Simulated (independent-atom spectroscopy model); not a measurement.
Simulated survey. Each area is atoms × Dirac-Hartree-Slater cross section × dipole angular factor (unpolarised light) × TPP-2M mean free path, with flat transmission and tabulated elemental binding energies, so there are no chemical shifts. The TPP-2M gap parameter is set to 0, which shortens the paths if the solid is an insulator. At this photon energy non-dipole terms are ignored and TPP-2M is extrapolated. Listed are full shells bound by more than 14 eV, with kinetic energy above 150 eV and area above 1 % of the strongest (a doublet is listed only if both partners pass the cuts on binding and kinetic energy, and then whole if its stronger partner passes 1 %); Auger lines and the 2s levels of N, O and F are left out, and shallow levels are bands in real solids. Conditions: photon energy 9251.7 eV, 45° between source and analyser; density 4.807 g/cm³.

Question: Which composition gives this spectrum?

| binding energy (eV) | relative intensity |
| --- | --- |
| 58.3 | 1.3 |
| 63.7 | 0.75 |
| 77.5 | 1.7 |
| 79.8 | 1.3 |
| 97.0 | 1.2 |
| 141.2 | 1.3 |
| 146.2 | 0.74 |
| 161.3 | 6.1 |
| 172.4 | 3.6 |
| 204.7 | 2.0 |
| 232.3 | 4.5 |
| 368.3 | 1.6 |
| 374.0 | 1.1 |
| 573.0 | 7.4 |
| 603.8 | 4.3 |
| 685.4 | 8.2 |
| 719.0 | 6.0 |
| 726.6 | 9.2 |
| 740.5 | 6.7 |
| 1003.0 | 27.9 |
| 1071.0 | 16.4 |
| 1211.0 | 18.0 |
| 1323.6 | 8.5 |
| 1359.1 | 4.7 |
| 1527.0 | 11.1 |
| 3351.0 | 34.0 |
| 3524.0 | 19.4 |
| 3806.0 | 21.4 |
| 5012.0 | 100.0 |
| 5359.0 | 55.8 |
| 5714.0 | 42.1 |

In this model the signal per atom, relative to the largest, is 0.679 for the peak at 3351.0, 1.00 for the peak at 5012.0, 0.223 for the peak at 1527.0, 0.0274 for the peak at 685.4.

A. Cs₂Ag₂AsF₅
B. Cs₂Ag₂AsF₈
C. Cs₂AgAsF₆
D. Cs₂Ag₂AsF₇

Answer: C. Assignments: 58.3 Ag 4p3/2, 63.7 Ag 4p1/2, 77.5 Cs 4d5/2, 79.8 Cs 4d3/2, 97.0 Ag 4s, 141.2 As 3p3/2, 146.2 As 3p1/2, 161.3 Cs 4p3/2, 172.4 Cs 4p1/2, 204.7 As 3s, 232.3 Cs 4s, 368.3 Ag 3d5/2, 374.0 Ag 3d3/2, 573.0 Ag 3p3/2, 603.8 Ag 3p1/2, 685.4 F 1s, 719.0 Ag 3s, 726.6 Cs 3d5/2, 740.5 Cs 3d3/2, 1003.0 Cs 3p3/2, 1071.0 Cs 3p1/2, 1211.0 Cs 3s, 1323.6 As 2p3/2, 1359.1 As 2p1/2, 1527.0 As 2s, 3351.0 Ag 2p3/2, 3524.0 Ag 2p1/2, 3806.0 Ag 2s, 5012.0 Cs 2p3/2, 5359.0 Cs 2p1/2, 5714.0 Cs 2s. Intensity over signal per atom gives Ag 34.0/0.679 ≈ 50, Cs 100.0/1.00 ≈ 100, As 11.1/0.223 ≈ 50, F 8.2/0.0274 ≈ 300, in the ratio 1 : 2 : 1 : 6.
